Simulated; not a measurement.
Rb2NaAlF6 in space group Fm-3m (No. 225; Rb on 8c, Na on 4b, Al on 4a, F on 24e) at seven volumes, DFT-r²SCAN with PAW potentials, the cubic cell held fixed and the atoms relaxed at each. One row is withheld.

```csv
V (Å³/atom),P (GPa),gap on the k-mesh (eV)
12.876,6.16,8.93
13.301,3.73,8.65
13.725,1.68,8.39
14.150,0.01,8.15
14.574,?,?
14.999,-2.48,7.72
15.423,-3.39,7.52
```

**Question.** Fit the shown pressures and predict the withheld one.

**Answer.** Third-order Birch–Murnaghan: P = (3/2)B₀(x^(7/2) − x^(5/2))[1 + (3/4)(B′ − 4)(x − 1)] with x = (V₀/V)^(2/3). Least squares on the six rows gives V₀ = 14.155 Å³/atom, B₀ = 50.17 GPa, B′ = 5.52. At V = 14.574, x = 0.9807 and P = -1.35 GPa. The run itself gave -1.35 GPa.

**Question.** Do the same for the gap.

**Answer.** A parabola in y = ln(V/V₀) gives E_g = 8.15 + (-7.7)y + (5)y² eV; at y = 0.0292 that is 7.93 eV. The run gave 7.93 eV.

The workflow started from a Materials Project entry (that database holds measured and hypothetical structures alike); the Crystallography Open Database copy checked does not list it. Its standing as an ambient phase is unchecked. The r²SCAN relaxation kept the symmetry of its start; whether a distortion lowers the energy is not shown. Scalar-relativistic: spin–orbit coupling is off unless named, which matters more the heavier the elements.

Potentials: the later of the program's two PAW sets.
